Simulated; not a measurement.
# MoN, first-principles data

MoN (rock salt, Fm-3m), a = 4.292 Å, b = 4.292 Å, c = 4.292 Å, α = 90.00°, β = 90.00°, γ = 90.00°; the cell used has 2 atoms.

Space group Fm-3m (No. 225), rock salt; conventional cell a = b = c = 4.2920 Å, α = β = γ = 90.00°.

Method: plane-wave PAW PBEsol. The cell and atoms are relaxed at this level. Other levels are named where they apply.

### Cell and energy

```json
{
  "volume_per_atom": "9.88 Å³",
  "density": "9.24 g/cm³",
  "Formation energy from the elements (no fitted shifts)": "-0.20 eV/atom"
}
```

### Electronic structure

```json
{
 "electronic_character": "metallic (no gap)",
 "Density of states at the Fermi level": "0.84 states/eV per atom (mean over ±0.08 eV)",
 "Gap with spin–orbit coupling": "none (metallic)"
}
```

### Magnetism

```json
{
  "magnetic_order": "non-magnetic (starting moments vanished)"
}
```

### Mechanics

```json
{
 "Bulk modulus (Birch–Murnaghan fit)": "359 GPa",
 "Pressure derivative B′": "4.5",
 "Elastic constants (relaxed ions, GPa)": "C11 = 647, C12 = 215, C44 = -40.0",
 "mechanical_stability": "unstable (C has a negative eigenvalue)"
}
```

### Phonons

```json
{
 "highest_zone_centre_frequency": "192 cm⁻¹",
 "zone_centre_stability": "no imaginary mode at Γ"
}
```

The start of the workflow was typed in or built on a structure type; the Crystallography Open Database copy checked does not list it. COD files the formula under space group No. 186, so this cell is another polymorph or a model. Its standing as an ambient phase is unchecked. Symmetry was held in the PBEsol relaxation. The workflow began spin-polarised and lost its moments. As this level gives no gap, shear constants depend on the k-mesh and smearing (Fermi–Dirac, 0.1 eV here). As this level gives no gap, phonon frequencies hold no LO–TO term and depend on the k-mesh and smearing (Fermi–Dirac, 0.1 eV here). On the denser mesh and wider smearing of the elastic run this cell carries a stress of 0.5 GPa. The references are the lowest solids computed at this level, not always the standard phases (solids in place of the gases). Spin–orbit coupling is left out wherever it is not named.

Potentials: the later of the program's two PAW sets.
